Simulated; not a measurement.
Method: PBEsol, scalar-relativistic; no spin polarisation; PAW, 420 eV, Γ-centred 12×12×12 mesh, 0.05 eV Gaussian smearing. The datasets are the program's generated set soft_2.

A crystal of composition XOs2, relaxed at this level of theory, gives this pattern between 10° and 80°.

Cu Kα1 powder pattern (kinematic, no thermal factors).
| 2θ (°) | relative intensity |
| --- | --- |
| 18.08 | 9 |
| 27.06 | 18 |
| 36.32 | 89 |
| 36.63 | 23 |
| 37.65 | 100 |
| 40.85 | 5 |
| 52.31 | 32 |
| 52.53 | 34 |
| 53.53 | 3 |
| 55.80 | 2 |
| 56.24 | 1 |
| 59.87 | 4 |
| 65.54 | 18 |
| 66.22 | 40 |
| 68.81 | 2 |
| 72.65 | 25 |
| 77.12 | 11 |
| 78.12 | 2 |

Which lattice and cell does the pattern come from?

Tetragonal, space group I4/mmm (No. 139), a = 3.495 Å, b = 3.495 Å, c = 9.806 Å, α = 90.00°, β = 90.00°, γ = 90.00°. The line positions fix the lattice at most, not the space group, and lines under 1 % of the strongest aren't listed; this is the group of the computed cell.

The calculation on XOs2, where X is one element, gave:

```yaml
Band_gap: zero (metallic)
Density_of_states_at_the_Fermi_level: about 1 states/(eV·atom)
f_electrons_orthogonalised_atomic_orbitals: X 0.70
Formation_energy_from_the_elements_0_K_uncorrected: 0.47 eV/atom (unstable against the elements)
```

Sites: X on 2a, Os on 4e.

Which element is X?
A. Ra
B. Th
C. Pa
D. Ac

B. X is Th, so the compound is ThOs2.

This is a trial structure; measured cells of the compound in the Crystallography Open Database are in space group Fd-3m.

No spin–orbit coupling, a notable omission for heavy elements.

Wall time of the runs with 3 atoms in the input, where recorded: PBEsol single point, 16 s; PBEsol fixed-volume relaxation (4 runs), 16 to 43 s each. They ran on 4 threads (processor not recorded). This isn't a like-for-like benchmark. The program was a development build.
